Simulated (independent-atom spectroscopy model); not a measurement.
Cs₂SnF₆: neutron scattering length density

Material: Cs₂SnF₆, density 4.806 g/cm³ (from a DFT-relaxed cell). Calculated from tabulated bound coherent scattering lengths (real part) and cross sections, with absorption scaled as 1/v; nuclear scattering only.

Wavelength 1 Å.

- Scattering length density: 2.96 × 10⁻⁶ Å⁻²
- Critical q: 0.0122 Å⁻¹
- Absorption coefficient: 0.189 cm⁻¹
- Incoherent coefficient: 0.00259 cm⁻¹
- N × coherent cross section (no crystal structure): 0.211 cm⁻¹
- 1/e length, absorption and incoherent: 52.1 mm
- X-ray scattering length density at Cu Kα (rₑNΣf₁, Henke): 34.9 × 10⁻⁶ Å⁻²
